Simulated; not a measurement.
Monolayer Sc2F2N (M2XT2 MXene (hcp sites)-type, P-3m1 in the vacuum cell, 5 atoms) under equal strain ε along x and y, atoms relaxed, plane-wave PAW r²SCAN+D4. Strained cells keep size and symmetry, so buckling is not allowed; words on stability below refer to the unstrained layer.

| ε (%) | tension xx (N/m) |
|---|---|
| -4 | -12.11 |
| -2 | ? |
| 0 | 0.00 |
| 2 | 4.88 |
| 4 | 9.07 |

Task: Fit the shown tensions and predict the withheld one.

Result: A parabola gives σ = -0.02 + 264.6ε + (-942)ε² N/m, whose slope estimates C11 + C12. At ε = -0.02 that is -5.69 N/m. The run itself gave -5.64 N/m.

The layer was typed in or built on a layer type; whether it exists free-standing was not checked. The r²SCAN+D4 relaxation kept the symmetry of its start; whether a distortion lowers the energy is not shown. Magnetic state: ferromagnetic, the only order run, not a proven ground state. Other orbital occupations within this spin state were not tried. No Hubbard U is applied.

Potentials: the later of the program's two PAW sets.
